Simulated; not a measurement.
## FrF in the rocksalt structure

Level of theory: DFT, PBE, scalar-relativistic, no spin polarisation; plane waves to 600 eV with PAW datasets, Γ-centred 7×7×7 mesh, 0.05 eV Gaussian smearing; PAW files: the program's generated set soft_2.

```yaml
crystal:
  lattice:
    - [0.00000, 3.13554, 3.13554]
    - [3.13554, 0.00000, 3.13554]
    - [6.27108, 6.27108, 0.00000]
  atoms:
    - { symbol: Fr, position: [0.50000, 0.50000, 0.25000] }
    - { symbol: F, position: [0.00000, 0.00000, 0.00000] }
    - { symbol: Fr, position: [0.50000, 0.50000, 0.75000] }
    - { symbol: F, position: [0.00000, 0.00000, 0.50000] }
```

The cell came from substitution into a structure type; whether the compound takes it is for experiment to say.

The cell above (space group Fm-3m at a tolerance of 0.05 Å) comes from a relaxation within its symmetry on a finer mesh. All atoms were then moved at random (spread 0.15 Å) and the cell was relaxed without symmetry at fixed volume.

**Question.** Is the structure a local minimum under this test?

**Answer.** It returns: the energy ends within 0.1 meV/atom of the undisturbed cell and space group Fm-3m is found again (tolerance 0.05 Å). The test covers only distortions that fit this cell.

```csv
"step (a selection, trial steps included)",E − E(end) (meV/atom)
1,13.7
2,13.7
3,0.0
4,0.0
```

 Spin–orbit coupling, which matters for such heavy elements, is left out.

Wall time of the runs with 4 atoms in the input, where recorded: PBE single point, 18 s; PBE fixed-volume relaxation, 5.6 min. They ran on 2 threads (processor not recorded). The times give a sense of scale, and aren't a controlled comparison. The program was a development build.
